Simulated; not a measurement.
MnO₂:
```
CELL_PARAMETERS angstrom
      2.84883     0.00000     0.00000
     -1.42441     2.46716     0.00000
      0.00000     0.00000     4.51123
ATOMIC_POSITIONS crystal
  Mn 0.00000 0.00000 0.50000
  O  0.66667 0.33333 0.29007
  O  0.33333 0.66667 0.70993
```
The run started spin-polarised and ended ferromagnetic.

Relaxed with r²SCAN+D4. Special points in fractions of this cell's reciprocal vectors: Γ (0.000, 0.000, 0.000); M (0.500, 0.000, 0.000); K (0.333, 0.333, 0.000); A (0.000, 0.000, 0.500); L (0.500, 0.000, 0.500); H (0.333, 0.333, 0.500).

Question: List the band energies nearest the valence-band maximum at these points for plane-wave PAW r²SCAN+D4.

Answer: In eV from the valence-band maximum; about four levels below and three above (degenerate sets whole), none deeper than 8.9 eV; … stands for higher levels left out; points with the same levels are listed once.

```
k                            below           above
---  -----------------------------  --------------
Γ ↑        -1.11 -1.11 -0.80 -0.54     3.45 3.45 …
M ↑        -2.29 -2.25 -2.03 -1.07     2.67 3.39 …
K ↑        -2.61 -2.48 -0.89 -0.89     2.51 2.51 …
A ↑        -2.27 -1.16 -1.16 -0.11     3.52 3.52 …
L ↑        -2.29 -2.04 -1.51 -1.29     2.71 3.28 …
H ↑        -2.84 -2.59 -1.07 -1.07     2.82 2.82 …
Γ ↓  -4.89 -4.89 -1.08 -1.08 -0.62  1.86 1.86 3.49
M ↓        -4.04 -2.89 -2.64 -2.07  2.08 2.69 2.99
K ↓        -4.65 -2.65 -2.65 -2.37  2.20 3.06 3.06
A ↓        -4.29 -2.12 -1.14 -1.14  1.86 1.86 3.61
L ↓        -4.13 -2.73 -2.52 -1.32  2.09 2.68 2.98
H ↓        -4.38 -2.72 -2.43 -2.43  2.29 3.06 3.06
```

Space group P-3m1 (CdI2 type). The first step of the workflow began from a Materials Project structure, measured or hypothetical; the Crystallography Open Database copy checked does not list it. It is not the phase usual at ambient conditions (space group No. 136). The r²SCAN+D4 relaxation kept the symmetry of its start; its stability against distortions is not shown here. Spin order of the final state: ferromagnetic, chosen from 4 collinear starts compared on coarse meshes (ties went to the first, and starts can fall back to one state), not a proven ground state. Other orbital occupations within this spin state were not tried. No Hubbard U is applied.

Potentials: the later of the program's two PAW sets.
